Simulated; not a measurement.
# Na started on a Si site and Na started on a Si site, 4.43 Å apart on the ideal sites in α-quartz SiO2, 72 atoms, charge 0

Method: DFT, PBEsol, PAW, plane waves.

Command:

```sh
dft run in.yaml --threads 2 --pin off --max-ram 30400MiB --runs-dir r --events-out ev --progress --plain --backend cuda --devices 0, --max-vram 18GiB
```

The input less its lattice and atoms:

```yaml
crystal:
  symmetry: { detect: false }
kpoints:
  mp_grid: { grid: [1, 1, 1], shift: [0.25, 0.25, 0.25] }
hamiltonian:
  xc: pbesol
scf:
  occupations: { method: fermi_dirac, width: 0.01 }
relax:
  f_tol: 0.03
  max_steps: 80
  escape_saddle: false
  adjacent_minimum: "off"
output:
  forces: true
  eigenvalues: true
  populations: true
```

Start:

```xyz
72
Lattice="9.9016 0.0000 0.0000 -4.9508 8.5751 0.0000 0.0000 0.0000 10.8859" Properties=species:S:1:pos:R:3 pbc="T T T"
Si    2.3327    0.0014    1.8057
Si    2.3293    0.0255    7.2847
Si   -0.1332    4.2898    1.8381
Si   -0.1116    4.2933    7.2956
Si    2.3596    8.5561    1.8364
Si    2.3453    8.5294    7.2905
Si    4.7849    4.2925    1.7790
Si    8.7239    2.0078    3.6098
Si    8.7209    2.0431    9.0600
Si    6.2516    6.3077    3.6435
Si   -3.6443    6.3180    9.0765
Si    3.7981    2.0105    3.6112
Si    3.7773    2.0096    9.0782
Si    1.2984    6.3018    3.6106
Si    1.3198    6.2681    9.0914
Si    1.2820    2.2926   10.8717
Si   -1.1707    6.5643    0.0060
Si   -1.2314    6.5368    5.4596
Si    6.2572    2.2850   10.8530
Si    6.2412    2.2690    5.4603
Si    3.7632    6.5601    0.0061
Si    3.8144    6.5497    5.4262
Na    4.8349    4.2686    7.2853
Na    1.3431    2.2641    5.4230
O     1.3660    1.1655    1.1447
O     1.3710    1.1381    6.6234
O    -1.1015    5.4880    1.1693
O    -1.1204    5.4185    6.6175
O     6.3074    1.1635    1.1559
O     6.3340    1.1324    6.5950
O     3.8565    5.4161    1.1646
O     3.8373    5.4239    6.6148
O     3.2920    0.6423    2.9733
O     3.2404    0.6269    8.3652
O     0.7659    4.9017    2.9747
O     0.8201    4.9007    8.4160
O     8.2134    0.6123    2.9799
O     8.1914    0.6493    8.4567
O     5.7425    4.8653    2.9589
O     5.7422    4.9298    8.3927
O     2.7875    2.5332    4.7734
O     2.7837    2.5181   10.2477
O     0.3165    6.8209    4.8034
O     0.3024    6.7766   10.2446
O     7.7207    2.4931    4.7938
O     7.7362    2.5241   10.2366
O     5.2399    6.7906    4.8022
O     5.2510    6.7957   10.2335
O     0.2703    1.7888    4.2780
O     0.2598    1.7670    9.7300
O    -2.1645    6.0340    4.2830
O    -2.1559    6.0542    9.7102
O     5.2550    1.7620    4.2556
O     5.2531    1.7700    9.7542
O     2.7656    6.0612    4.2740
O     2.7901    6.0731    9.7600
O    -1.1143    3.1300    2.4399
O    -1.0847    3.1557    7.9002
O    -3.5551    7.4562    2.4510
O    -3.5446    7.4213    7.9498
O     3.8401    3.1380    2.4680
O     3.8565    3.1376    7.8900
O     1.3997    7.4016    2.4857
O     1.3759    7.4307    7.9256
O     0.8144    3.6441    0.6568
O     0.7701    3.6733    6.0850
O    -1.7165    7.9560    0.6341
O    -1.6856    7.9734    6.1135
O     5.7415    3.6347    0.6738
O     5.7446    3.6348    6.0691
O     3.2567    7.9423    0.5995
O     3.2992    7.9477    6.1348
```

Steps:

| step | energy less the first (eV) | largest force component (eV/Å) |
| --- | --- | --- |
| start | 0.000 | 9.113 |
| 1 | -6.621 | 5.369 |
| 2 | -11.394 | 1.954 |
| 3 | -13.210 | 0.695 |
| 4 | -14.126 | 0.534 |
| 5 | -14.714 | 0.490 |
| 6 | -15.200 | 0.775 |
| 7 | -15.899 | 1.758 |
| 8 | -16.945 | 1.612 |
| 9 | -17.330 | 0.929 |
| 10 | -17.639 | 1.330 |
| 11 | -18.218 | 1.730 |
| 12 | -18.453 | 2.543 |
| 13 | -18.897 | 0.647 |
| 14 | -19.149 | 0.701 |
| 15 | -19.630 | 1.190 |
| 16 | -19.741 | 2.110 |
| 17 | -19.911 | 1.470 |
| 18 | -19.989 | 0.567 |
| 19 | -20.011 | 0.173 |
| 20 | -20.039 | 0.073 |
| 21 | -20.041 | 0.038 |
| 22 | -20.044 | 0.017 |

End:

```xyz
72
Lattice="9.9016 0.0000 0.0000 -4.9508 8.5751 0.0000 0.0000 0.0000 10.8859" Properties=species:S:1:pos:R:3 pbc="T T T"
Si   -2.9178    8.4943    2.0730
Si   -2.3358    8.4371    7.6567
Si   -0.2263    4.1887    1.7463
Si    0.2129    4.6557    7.3217
Si    7.2369    0.0675    1.7103
Si    7.2488    0.1274    7.2251
Si    4.9838    4.2369    1.6880
Si   -1.1413    1.9809    3.5692
Si   -0.9195    2.1848    8.8269
Si    5.9897    6.1743    3.8747
Si    6.2793    6.2553    9.1320
Si    4.0919    1.8463    3.3611
Si    3.7732    1.6607    9.3411
Si    1.0206    6.4564    3.3748
Si    1.3173    6.6367    9.3290
Si    1.2574    2.0868    0.1287
Si   -1.2058    6.6287    0.1077
Si   -1.2610    6.6429    5.4732
Si    6.4738    2.4819   10.6285
Si    6.2280    1.9537    5.0432
Si    3.9068    6.5752    0.0711
Si    3.2867    6.4279    5.3806
Na    4.5195    4.0499    7.2198
Na    1.6465    2.4039    5.4898
O     1.0883    0.9281    1.2399
O     2.1091    1.4796    7.4569
O    -1.1238    5.2845    0.9925
O    -0.9167    5.5226    6.5881
O     6.5682    1.2133    0.7612
O     6.2347    1.1313    6.4391
O     3.9270    5.2963    1.0842
O     2.7193    5.2834    6.5353
O     2.9489    0.7514    3.1542
O     3.6383    0.0992    8.9122
O     0.5898    4.9776    2.9072
O     0.7522    5.2605    8.6877
O     7.9913    0.6431    3.0045
O     8.3705    0.8937    8.0808
O     5.7413    4.8566    2.9756
O     5.8041    4.8938    8.5684
O     3.7719    2.6937    4.7994
O     2.8259    2.1204   10.5532
O     0.0001    6.9823    4.5255
O     0.3034    7.0695   10.5135
O     7.6581    2.5672    4.7045
O     7.8441    2.7854    9.8170
O     4.8595    6.2357    5.0621
O     5.3666    6.8787   10.3617
O     0.2756    1.7202    4.1356
O     0.3414    1.7354    9.7288
O    -2.4836    6.0575    4.6124
O    -2.0820    6.2566    9.7022
O     5.5119    1.1825    3.7902
O     5.2924    2.1058    9.5476
O     2.4960    6.2533    4.0128
O     2.8104    6.2662    9.8003
O    -1.2248    3.0763    2.3333
O    -0.3982    3.1945    7.6445
O    -3.8658    7.4588    2.8834
O    -3.5788    7.5006    7.9949
O     4.1703    2.8949    2.1480
O     3.1971    2.3593    7.9018
O     1.1538    7.5508    2.1899
O     1.3772    7.7833    8.1795
O     0.8697    3.5328    0.7311
O     1.4884    4.5806    6.1681
O    -1.8667    7.7810    1.0534
O    -1.6233    8.0218    6.2621
O     6.0734    3.8038    0.5781
O     5.0780    3.1986    5.2432
O     3.4146    7.9013    0.8300
O     3.0882    7.8414    6.1074
```

Self-consistency was reached.

Time: 82 s of wall time on one NVIDIA H100 with 2 processor threads, on a host shared with other runs; peak host memory 1.4 GiB.

(1) How much energy did the relaxation gain, and which atom moved most?

The run had no spin, and a state with a moment may lie lower. The one k point has no symmetry partners, which can distort the end along one axis.

## Answers

(1) 20.04 eV in 22 steps, from a start with small random displacements; atom 26 (O) moved 1.16 Å, the median atom 0.39 Å (drift of the whole cell removed).
